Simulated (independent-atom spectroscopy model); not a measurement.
**Rb₃MgH₅: core-loss edges**

Material: Rb₃MgH₅, density 2.392 g/cm³ (from a DFT-relaxed cell). Simulated for a thin specimen: atoms × partial cross section (first Born approximation, Dirac-Hartree-Slater continuum), single scattering, no white lines or giant resonances. Listed are K, p, d and f edges from 35 to 3200 eV; where a pair is split by more than 0.35 of the window only the lower edge is given, and overlap of windows is ignored.

Input settings:

```yaml
task: "eels"
elements: ["Rb", "Mg", "H"]
counts: [3, 1, 5]
density: 2.392   # g/cm^3
beam_energy: 300   # keV
collection_angle: 10   # mrad
window: 200   # eV
```

Conditions: 300 keV beam, collection semi-angle 10 mrad, window 200 eV.

```tsv
edge (eV)	assignment	relative intensity	cross section (b)
49	Mg L2,3	62.8	183000
112	Rb M4,5	100.0	97000
239	Rb M2,3	9.3	9000
1303	Mg K	0.097	283
1804	Rb L2,3	0.42	403
```

Question: How do the shares of the listed intensity compare with the atomic fractions?

Answer: Rb: 63.5 % of the intensity, 33.3 % of the atoms; Mg: 36.5 % of the intensity, 11.1 % of the atoms. Partial cross sections fall steeply with edge energy. No peak is listed for H (not excited, outside the range or under the cut).
